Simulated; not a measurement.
SnTeO$_{3}$:
Space group R3c, hexagonal axes (No. 161); a = b = 6.4900 Å, c = 13.6469 Å, α = β = 90.00°, γ = 120.00°

| atom | site | symmetry | x | y | z |
|---|---|---|---|---|---|
| Sn | 6a | 3. | 0.0000 | 0.0000 | 0.0307 |
| Te | 6a | 3. | 0.0000 | 0.0000 | 0.3109 |
| O | 18b | 1 | 0.4296 | 0.0999 | 0.2285 |
(The calculation used a cell of 10 atoms; values per cell refer to that cell.)

Relaxed at zero pressure with plane-wave PAW r²SCAN.

Problem. The volume is raised by 6 % and shape and atoms relax at that volume. What pressure results, and how do the axes share the change?

Solution. -1.4 GPa; a 1.6 %, b 1.6 %, c 2.7 %; the energy rises by 5 meV/atom.

Problem. The gap sampled on the k-mesh is 2.72 eV before. And after?

Solution. 2.82 eV.

Problem. Give the new structure.

Solution. 
Space group R3c, hexagonal axes (No. 161); a = b = 6.5923 Å, c = 14.0204 Å, α = β = 90.00°, γ = 120.00°

```json
[
 {"atom": "Sn", "site": "6a", "symmetry": "3.", "x": "0.0000", "y": "0.0000", "z": "0.0281"},
 {"atom": "Te", "site": "6a", "symmetry": "3.", "x": "0.0000", "y": "0.0000", "z": "0.3144"},
 {"atom": "O", "site": "18b", "symmetry": "1", "x": "0.4378", "y": "0.0972", "z": "0.2282"}
]
```

The phase is kept; no other phase was compared at this pressure.

The start of the workflow was typed in or built on a structure type; neither database checked (COD, Materials Project) lists it. Its standing as an ambient phase is unchecked. The cell was relaxed with r²SCAN under the symmetry of its start; its stability against distortions is not shown here. The volume moved by 26 % from the start of the relaxation. Spin–orbit coupling is left out wherever it is not named.

Potentials: the later of the program's two PAW sets.
